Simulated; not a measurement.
AcSe (rocksalt structure)

The computed numbers are results of PBEsol, scalar-relativistic (no spin polarisation) in a plane-wave PAW code at 600 eV, Γ-centred 8×8×8 mesh, 0.05 eV Gaussian smearing. The datasets are the program's generated set soft_2.

```cif
data_structure
_symmetry_space_group_name_H-M 'Fm-3m'
_symmetry_Int_Tables_number 225
_cell_length_a 6.2315
_cell_length_b 6.2315
_cell_length_c 6.2315
_cell_angle_alpha 90.000
_cell_angle_beta 90.000
_cell_angle_gamma 90.000
_cell_volume 241.98
loop_
_atom_site_label
_atom_site_type_symbol
_atom_site_symmetry_multiplicity
_atom_site_Wyckoff_symbol
_atom_site_fract_x
_atom_site_fract_y
_atom_site_fract_z
_atom_site_occupancy
Ac1 Ac 4 b 0.50000 0.00000 0.00000 1
Se1 Se 4 a 0.00000 0.00000 0.00000 1
```

The structure was built from a prototype; whether the compound forms in it isn't claimed.

The cell above was scaled in volume, its shape and atoms being fixed by the lattice's symmetry. Energies are counted from the cell above.

The cell is relaxed to zero pressure at this level.

```csv
V (Å³/atom),ΔE (meV/atom),P (GPa)
29.04,11.5,3.2
29.64,2.8,1.5
30.25,0.0,0.0
30.85,?,?
31.46,10.2,-2.6
```

Question: Fill in the withheld row.

Answer: ΔE (meV/atom): 2.7, P (GPa): -1.4.

Question: What do the points give for the equilibrium volume, the bulk modulus and its pressure derivative (third-order Birch–Murnaghan)?

Answer: V0 = 30.25 Å³/atom, B0 = 72 GPa, B0′ isn't fixed: the energies give 3.6, and a fit of the pressures differs by over 0.35.

B0·V0 = 71.6 GPa × 30.25 Å³ = 13.51 eV/atom sets the scale: near the minimum ΔE ≈ ½ B0 V0 x², with x = V/V0 − 1, and a pressure of 0.7 GPa squeezes the volume by about 1 %. At the ends of the curve: x = −4.0 % predicts 10.8 meV/atom and the run gives 11.5; x = +4.0 % predicts 10.8 meV/atom and the run gives 10.2. Compression costs more and expansion less than the parabola says, since the crystal stiffens as it shrinks; B0′ measures that.

No spin–orbit coupling, a notable omission for heavy elements. The cell is a metal with an odd number of electrons, and spin polarisation wasn't tried.

Time and hardware: 5 of the runs behind this (PBEsol single point; inputs of 2 atoms) took 1.7 to 6.5 s of wall time each (median 2.4 s), on 4 threads of Arm Neoverse V1. Launch command: `dft run input.yaml --threads 4 --pin off --max-ram 4096MiB --backend cpu --events-out ev --progress --plain --runs-dir out`. The hosts were shared, so the times are rough. The program was a development build.
